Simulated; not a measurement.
A starting guess for SiSn:

```xyz
2
Lattice="3.2394 0.0000 0.0000 0.0000 3.2394 0.0000 0.0000 0.0000 3.2394" Properties=species:S:1:pos:R:3 pbc="T T T"
Sn     0.0000     0.0000     0.0000
Si     1.6197     1.6197     1.6197
```

Task: What pressure does PBE in a plane-wave PAW code find here?

Result: 24.0 GPa.

Task: Cell and atoms are relaxed under the start's symmetry. What changes?

Result: The volume grows by 24.0 % and the energy changes by -252 meV/atom; space group Pm-3m. Structure at the end of this first relaxation, on a coarse k-mesh:
```xyz
2
Lattice="3.4806 0.0000 0.0000 0.0000 3.4806 0.0000 0.0000 0.0000 3.4806" Properties=species:S:1:pos:R:3 pbc="T T T"
Sn     0.0000     0.0000     0.0000
Si     1.7403     1.7403     1.7403
```

A made-up cell: these elements were put on the sites of a structure type; neither database checked (COD, Materials Project) lists it. Whether it is the stable phase at ambient conditions was not checked. The PBE relaxation kept the symmetry of its start; whether a distortion lowers the energy is not shown. Spin–orbit coupling is left out wherever it is not named.

Potentials: the later of the program's two PAW sets.
